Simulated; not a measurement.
Formation energies at 0 K from DFT-r²SCAN with PAW potentials, against the elements in the same set-up, with no fitted corrections:

```json
[
 {"phase": "LaZn2, Imma (La on 4e, Zn on 8h)", "ΔH_f (eV/atom)": "-0.399"},
 {"phase": "LaZn5, P6/mmm (La on 1a, Zn on 2c, Zn on 3g)", "ΔH_f (eV/atom)": "-0.345"},
 {"phase": "LaZn, CsCl type", "ΔH_f (eV/atom)": "-0.327"}
]
```

Question: Is LaZn4, Cmcm (La on 4c, Zn on 4c, Zn on 4c, Zn on 8e) stable against these phases and the elements? Estimate its formation energy too.

Answer: Its ΔH_f is -0.371 eV/atom. The lowest competing mixture is 0.80 LaZn5 + 0.20 LaZn2 (fractions of atoms) at -0.355 eV/atom, so it lies 16 meV/atom below it and is stable within this set. The full set behind this holds at least three quarters of the ordered compounds of these elements in the selection from the Crystallography Open Database that was checked; others could change the result.

Standing as an ambient phase not checked: LaZn4, Cmcm (La on 4c, Zn on 4c, Zn on 4c, Zn on 8e); LaZn2, Imma (La on 4e, Zn on 8h); LaZn5, P6/mmm (La on 1a, Zn on 2c, Zn on 3g); LaZn, CsCl type. All cells were relaxed under the symmetry of their starts (and spin orders); stability against distortions was not tested throughout. Scalar-relativistic: spin–orbit coupling is off unless named, which matters more the heavier the elements.

Potentials: the later of the program's two PAW sets.

Formation energies count from the lowest solids of the elements computed at the same level, not from gases.
